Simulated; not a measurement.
AlCu (space group C2/m)

```
CELL_PARAMETERS angstrom
      4.00918     0.00000     0.00000
     -2.00305     5.91717     0.00000
     -2.00433    -2.05359     5.55673
ATOMIC_POSITIONS crystal
  Al 0.00000 0.50000 0.50000
  Al 0.69556 0.85045 0.54084
  Al 0.30444 0.14955 0.45916
  Al 0.38279 0.75969 0.00592
  Al 0.61721 0.24031 0.99408
  Cu 0.00000 0.00000 0.00000
  Cu 0.01824 0.27654 0.75994
  Cu 0.98176 0.72346 0.24006
  Cu 0.33672 0.44610 0.22730
  Cu 0.66328 0.55390 0.77270
```

The slice is a (100) plane (indices of the conventional cell) through the point (0.982, 0.723, 0.240) (fractional), spanned by u = [100] and v = [111] in vectors of this cell: u (4.01 Å) and v (6.77 Å, at 90° to u). It covers one period; positions are fractions (u, v).

The numbers are results of LDA (plane waves to 420 eV, PAW, scalar-relativistic), not measurements. k mesh 12×8×8. These are valence fields of a PAW run, semicore shells included where kept as valence: close to a nucleus they are smooth pseudo fields. AlCu is run without spin polarisation. AlCu was relaxed with its symmetry unable to fall. The relaxation of AlCu began in P-1 and ended in this group.

Three fields on this plane, each scaled to ten steps between its own extremes (0 low, 9 high; the total valence density on a logarithmic scale, the potential cut 8 eV below its top; x marks points blanked near nuclei; v = 0 in the bottom row):

Map A
```
|xxxxx0356666530xxxx|
|xxxxx1355555531xxxx|
|xxxx024455554420xxx|
|xxx01234444443210xx|
|0001123333333321100|
|1111222222222222111|
|2222222222222222222|
|3332222222222222233|
|4443322111111223344|
|5554321000000123455|
|6665420xxxxxx024566|
|776541xxxxxxxx14567|
|776530xxxxxxxx03567|
|77652xxxxxxxxxx2567|
|66642xxxxxxxxxx2466|
|66542xxxxxxxxxx2456|
|555430xxxxxxxx03455|
|5555420xxxxxx024555|
|44565421xxxx1245654|
|3456765433334567654|
|3467888777777888764|
|5578999999999999875|
|778999999xx99999987|
|89999999xxxx9999999|
|8888999xxxxxx999888|
|55678887xxxx7888765|
|11246777xxxx7776421|
|xxx13566655666531xx|
|xxxx135666666531xxx|
|xxxxx1456666541xxxx|
|xxxxx0356666530xxxx|
|xxxxx0356666530xxxx|
```

Map B
```
|xxxxx8543333458xxxx|
|xxxxx7444444447xxxx|
|xxxx854444444458xxx|
|xxx75333444433357xx|
|7753212334433212357|
|3321001223322100123|
|2110000122221000011|
|2110000122221000011|
|2221001234432100122|
|3322223578875322223|
|4433346xxxxxx643334|
|444447xxxxxxxx74444|
|444469xxxxxxxx95444|
|33346xxxxxxxxxx6433|
|22246xxxxxxxxxx6422|
|11235xxxxxxxxxx5321|
|011248xxxxxxxx84211|
|0012369xxxxxx963210|
|00012469xxxx9642100|
|0011235689986532110|
|0011234566665432110|
|1112233455554332211|
|222223344xx43332222|
|33333333xxxx3333333|
|4443333xxxxxx333344|
|65543332xxxx2333455|
|99764332xxxx2334679|
|xxx96432111123469xx|
|xxxx853221122358xxx|
|xxxxx7422112246xxxx|
|xxxxx8432222348xxxx|
|xxxxx8533223358xxxx|
```

Map C
```
|xxxxx4777777774xxxx|
|xxxxx5776666775xxxx|
|xxxx367665566763xxx|
|xxx36776555567763xx|
|3467888765567888764|
|7789999876678999987|
|7889999887788999988|
|7788999988889999887|
|5568999877778999865|
|4457887643346788754|
|3346775xxxxxx577643|
|334665xxxxxxxx56643|
|445652xxxxxxxx25654|
|55665xxxxxxxxxx5665|
|67775xxxxxxxxxx5777|
|77776xxxxxxxxxx6777|
|777774xxxxxxxx47777|
|5567762xxxxxx167765|
|33567762xxxx2677653|
|0135777643346777531|
|0024677644446776420|
|0014565421124565410|
|012455410xx01455421|
|33456530xxxx0356543|
|5566652xxxxxx256665|
|56677530xxxx0357766|
|33567641xxxx1467653|
|xxx36653100135663xx|
|xxxx366644446663xxx|
|xxxxx5777667775xxxx|
|xxxxx4788778874xxxx|
|xxxxx3788778873xxxx|
```

Q: Assign the maps to these fields: electron localisation function (ELF); valence electron density; electrostatic potential energy of an electron, from the cell's mean.

A: A is the electron localisation function (ELF); B is the valence electron density; C is the electrostatic potential energy of an electron, from the cell's mean.
